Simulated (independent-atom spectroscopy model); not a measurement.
# Neutron scattering length density of MgW₄O₁₂

Material: MgW₄O₁₂, density 7.211 g/cm³ (from a DFT-relaxed cell). Calculated from tabulated bound coherent scattering lengths (real part) and cross sections, with absorption scaled as 1/v; nuclear scattering only.

Wavelength 1.54 Å.

| Item | Value |
| --- | --- |
| Scattering length density | 4.29 × 10⁻⁶ Å⁻² |
| Critical q | 0.0147 Å⁻¹ |
| Absorption coefficient | 0.286 cm⁻¹ |
| Incoherent coefficient | 0.0301 cm⁻¹ |
| N × coherent cross section (no crystal structure) | 0.302 cm⁻¹ |
| 1/e length, absorption and incoherent | 31.6 mm |
| X-ray scattering length density at Cu Kα (rₑNΣf₁, Henke) | 49.5 × 10⁻⁶ Å⁻² |
